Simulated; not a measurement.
Given:

O:
```xyz
8
Lattice="-2.3100 2.3100 4.7715 2.3100 -2.3100 4.7715 2.3100 2.3100 -4.7715" Properties=species:S:1:pos:R:3 pbc="T T T"
O      0.5997     0.0000     4.7715
O      2.3100     0.5997     2.3858
O      1.7103     2.3100     0.0000
O      2.3100    -0.5997     2.3858
O      0.5997     0.0000     0.0000
O      0.0000     2.9096     2.3858
O      4.0202     0.0000     0.0000
O      0.0000     1.7103     2.3858
```
The run started spin-polarised and ended in an antiferromagnetic order.

This is the LDA-relaxed structure. x, y and z are the axes in which the lattice vectors are written.

### Question
All from the unnamed program at the LDA level (PAW), unless another level is named. Estimate the band gap.

### Answer
1.35 eV (indirect).

### Question
Give the smallest direct gap on the standard path.

### Answer
1.41 eV.

Space group P4_2/mnm. The first step of the workflow began from a Materials Project structure, measured or hypothetical; the Crystallography Open Database copy checked does not list it. It is not the usual solid phase (space group No. 12). Symmetry was held in the LDA relaxation, as lowered by the spin order; whether a distortion lowers the energy is not shown. Magnetic state: antiferromagnetic, chosen from 5 collinear starts compared on coarse meshes (ties went to the first, and starts can fall back to one state), not a proven ground state. The substance is a gas or liquid at ambient conditions. No Hubbard U is applied. A crystal of weakly bound molecules computed without a dispersion correction: the cell and the soft elastic constants depend strongly on that.

Potentials: the later of the program's two PAW sets.
